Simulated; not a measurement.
Consider the following.

Rh:
```cif
data_Rh8
_chemical_formula_sum 'Rh8'
_space_group_name_H-M_alt 'Fd-3m :1'
_space_group_IT_number 227
_space_group_name_Hall 'F 4d 2 3 -1d'
_cell_length_a 5.43273
_cell_length_b 5.43273
_cell_length_c 5.43273
_cell_angle_alpha 90.000
_cell_angle_beta 90.000
_cell_angle_gamma 90.000
loop_
_atom_site_label
_atom_site_type_symbol
_atom_site_symmetry_multiplicity
_atom_site_Wyckoff_symbol
_atom_site_fract_x
_atom_site_fract_y
_atom_site_fract_z
_atom_site_occupancy
Rh1 Rh 8 b 0.50000 0.50000 0.50000 1
```
(The calculation used a cell of 2 atoms; values per cell refer to that cell.)

This is the PBEsol-relaxed structure.

Problem. All from PBEsol in a plane-wave PAW code, unless another level is named. Predict the density of states at the Fermi level.

Solution. 1.7 states/eV per atom (mean over ±0.08 eV).

Problem. Give the gap with spin–orbit coupling.

Solution. none (metallic).

The start of the workflow was typed in or built on a structure type; neither database checked (COD, Materials Project) lists it. It is not the phase usual at ambient conditions (space group No. 225). The cell was relaxed with PBEsol under the symmetry of its start. At this level the phase is mechanically unstable. The workflow began spin-polarised and lost its moments. Spin–orbit coupling is left out wherever it is not named.

Potentials: the earlier of the program's two PAW sets. The files were generated under PBE; for other functionals the program regenerates the frozen cores, and for LDA and PBEsol the local potential too.
